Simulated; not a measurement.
Ru (fcc (Cu type)), relaxed with r²SCAN+D4 (plane waves, PAW): a = 3.7779 Å, b = 3.7779 Å, c = 3.7779 Å, α = 90.00°, β = 90.00°, γ = 90.00°.

B₀ by P(V) fit (GPa): 337
K_Hill (GPa): 338
G_Hill (GPa): 203
Θ_D (K): 561

Question: The same phase is relaxed and computed with LDA in the same code. What are the cell and these values now?

Answer: a = b = c = 3.7458 Å, α = β = γ = 90.00°.

- B₀ by P(V) fit (GPa): 360
- K_Hill (GPa): 361
- G_Hill (GPa): 214
- Θ_D (K): 573

Not the usual ambient phase: Ru, fcc (Cu type). All cells were relaxed under the symmetry of their starts (and spin orders); stability against distortions was not tested throughout. Rows with no word on spin ran without spin polarisation. Scalar-relativistic: spin–orbit coupling is off unless named, which matters more the heavier the elements.

Potentials: the later of the program's two PAW sets.

The program is a plane-wave DFT code.
